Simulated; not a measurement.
MgCdS2 as one 4-atom ordering (R3m) on the zincblende lattice: a one-shot G0W0 calculation (G0W0@LDA with 361 empty bands, a screening cutoff of 140 eV and a 4×4×4 mesh). Cell and atoms come from a relaxation with r2SCAN.

```yaml
crystal:
  lattice:
    - [2.0409297446, 1.1783313374, 6.6561560687]
    - [-2.0409297446, 1.1783313374, 6.6561560687]
    - [0.0, -2.3566626749, 6.6561560687]
  atoms:
    - { symbol: Mg, position: [1.0009461782, 0.0009461782, 0.0009461782] }
    - { symbol: Cd, position: [0.4990168106, 0.4990168106, 0.4990168106] }
    - { symbol: S, position: [0.3716237048, 0.3716237048, 0.3716237048] }
    - { symbol: S, position: [0.8784133064, 0.8784133064, 0.8784133064] }
kpoints:
  mp_grid: { grid: [4, 4, 4] }
hamiltonian:
  xc: lda
scf:
  occupations: { method: fixed }
gw:
  n_empty_bands: 361
  ecut_chi: 140
  qp_bands: [v2, c2]
  qp_kpoints: band_edges
  screening: { model: contour_deformation }
```

Some lines of the output have been replaced by numbered gaps.
```
Functional definition: SPW92
Crystal: 4 atoms, lattice volume = 96.044 Å³
Basis set: ecut = 420 eV, 1901 PW (Γ)
Bands: 26, of which v1, the nominal top of the filled ones, is band 21 counted from 1 (20 counted from 0)
Symmetry: 6 space group operations
Space group: R3m (ITA 160)
k-points: 13 of 64 (time reversal used)
preconditioner: auto → Resta (q_TF=auto, 2.377 Å⁻¹)  ε∞=4.2  [insulator: Δε(μ)=1.562 eV  ℏωp=19.3 eV]
SCF 1 converged in 7 iterations: F = -11762.572881 eV  dr2 = 3.16e-8
SCF converged after 7 iterations
Free energy (F): -11762.572881 eV
Fermi energy:    4.924497 eV
--- Band table (eV; the first three rows and the last of 13) ---
  k-point 0: bands = […, 0.8867, 3.9757, 3.9757, 4.7161, 4.9245, 4.9245, 6.5730, 8.6712, 11.6038, 11.6819, …]
  k-point 1: bands = […, 1.3259, 2.7010, 2.9410, 3.7301, 4.2887, 4.3773, 8.4194, 9.6963, 10.5111, 11.2759, …]
  k-point 2: bands = […, 1.1512, 1.7451, 2.8760, 3.1841, 3.5329, 3.8765, 9.2667, 9.2968, 10.2620, 11.1408, …]
  k-point 12: bands = […, 1.9959, 2.9858, 4.0346, 4.0346, 4.8218, 4.8218, 7.9073, 8.7240, 11.0225, 12.0224, …]
--- G₀W₀: contour deformation, 7 samples at zero and on the imaginary axis and 1 off it, 64 q-points, 361 empty bands' worth ---
    ik  band        ε_KS         Σx   Σc(E_QP)       V_xc       Z   E_QP_lin       E_QP  E_QP is
     0    20      4.9245   -20.0810     2.0966   -17.3103  0.7487     4.2398     4.2505  root
     0    21      4.9245   -20.0810     2.0966   -17.3103  0.7487     4.2398     4.2505  root
     0    22      6.5730    -8.1720    -3.6945   -12.4048  0.7914     7.1165     7.1113  root
     0    23      8.6712    -6.5814    -4.0416   -11.2874  0.7906     9.3454     9.3355  root
     3    20      4.4505   -19.0844     2.1003   -16.2398  0.7477     3.6925     3.7062  root
     3    21      4.5446   -19.5064     2.1715   -16.6154  0.7468     3.8123     3.8251  root
     3    22      8.1350    -8.3110    -3.9785   -12.9063  0.7824     8.7596     8.7517  root
     3    23      9.4104    -5.7542    -3.9797   -10.3115  0.7886     9.9956     9.9880  root
     6    20      4.1766   -18.6754     2.1503   -15.7634  0.7458     3.4001     3.4149  root
     6    21      4.2504   -19.0833     2.2487   -16.0705  0.7447     3.4711     3.4863  root
     6    22      8.1429    -6.5883    -3.8537   -11.0347  0.7932     8.7427     8.7356  root
     6    23  [1]
     7    20  [2]
     7    21  [3]
     7    22  [4]
     7    23  [5]
    10    20  [6]
    10    21      4.5203   -19.5037     2.1822   -16.6026  0.7464     3.7887     3.8015  root
    10    22      8.6486    -8.7518    -4.1666   -13.5806  0.7748     9.3208     9.3107  root
    10    23      9.2308    -5.7309    -3.9462   -10.2159  0.7888     9.7762     9.7697  root
    12    20      4.8218   -20.0442     2.1313   -17.2493  0.7476     4.1478     4.1583  root
    12    21      4.8218   -20.0442     2.1313   -17.2493  0.7476     4.1478     4.1583  root
    12    22      7.9073    -8.8369    -4.0612   -13.5151  0.7788     8.5326     8.5242  root
    12    23      8.7240    -6.5047    -3.9825   -11.0929  0.7849     9.3375     9.3296  root
```

The points are ik 0 = (0, 0, 0) (Γ), ik 3 = (0, 1/4, 1/4), ik 6 = (0, -1/2, -1/2), ik 7 = (1/4, 1/4, 1/4), ik 10 = (1/4, -1/2, -1/2), ik 12 = (-1/2, -1/2, -1/2); band 21 is the last filled one.

Question: What stood in the gaps? They hold quasiparticle rows.

Answer:
```
[1]
     6    23      8.3413    -6.6917    -3.8447   -11.0957  0.7933     8.9071     8.9007  root
[2]
     7    20      4.8745   -20.0551     2.1125   -17.2728  0.7482     4.1942     4.2048  root
[3]
     7    21      4.8745   -20.0551     2.1125   -17.2728  0.7482     4.1942     4.2048  root
[4]
     7    22      7.2949    -8.9617    -3.7211   -13.2122  0.7827     7.8296     7.8243  root
[5]
     7    23      8.7075    -6.5355    -4.0365   -11.2208  0.7889     9.3658     9.3563  root
[6]
    10    20      3.8535   -18.4381     2.2149   -15.4789  0.7437     3.0940     3.1092  root
```
The trailing digits, and the zero of the energies, depend on the potentials and thresholds.

Run as `dft run input.yaml --threads 2 --pin off --max-ram 3686MiB --backend cpu --events-out ev --progress --plain --runs-dir out`.

Question: What wall time did it need on 2 threads of Intel(R) Xeon(R) Processor @ 2.50GHz (Skylake/Cascade Lake), with other jobs on the host, and how much host memory at the peak?

Answer: About 14 min, with a peak of 1.2 GiB.

(Calculated; spin-unpolarised; the phase may be known or hypothetical.)

The runs are scalar-relativistic, without spin-orbit coupling.

With a shallow d shell on the cation, G0W0 converges slowly in bands and cutoff, so these values are in doubt.
